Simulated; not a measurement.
A starting guess for V3Si:

```
CELL_PARAMETERS angstrom
      4.73200     0.00000     0.00000
      0.00000     4.73200     0.00000
      0.00000     0.00000     4.73200
ATOMIC_POSITIONS crystal
  Si 0.00000 0.00000 0.00000
  Si 0.50000 0.50000 0.50000
  V  0.25000 0.00000 0.50000
  V  0.50000 0.75000 0.00000
  V  0.75000 0.00000 0.50000
  V  0.50000 0.25000 0.00000
  V  0.00000 0.50000 0.75000
  V  0.00000 0.50000 0.25000
```

Spin-polarised; directions of the starting spins, atom by atom: 0 0 ↑ ↑ ↑ ↑ ↑ ↑.

Task: What pressure does PBEsol (plane waves, PAW) find here?

Result: -9.7 GPa.

Task: Cell and atoms are relaxed under the start's symmetry. What changes?

Result: The volume shrinks by 5.0 % and the energy changes by -21 meV/atom; space group Pm-3n. Structure at the end of this first relaxation, on a coarse k-mesh:
```
CELL_PARAMETERS angstrom
      4.65104     0.00000     0.00000
      0.00000     4.65104     0.00000
      0.00000     0.00000     4.65104
ATOMIC_POSITIONS crystal
  Si 0.00000 0.00000 0.00000
  Si 0.50000 0.50000 0.50000
  V  0.25000 0.00000 0.50000
  V  0.50000 0.75000 0.00000
  V  0.75000 0.00000 0.50000
  V  0.50000 0.25000 0.00000
  V  0.00000 0.50000 0.75000
  V  0.00000 0.50000 0.25000
```

The cell was relaxed with PBEsol under the symmetry of its start. The workflow began with 2 μB on each V and ended weakly ferromagnetic, with 0.15 μB per V (0.94 μB per cell) on the 5×5×5 k-mesh; real V3Si has no magnetic order.

Potentials: the later of the program's two PAW sets.
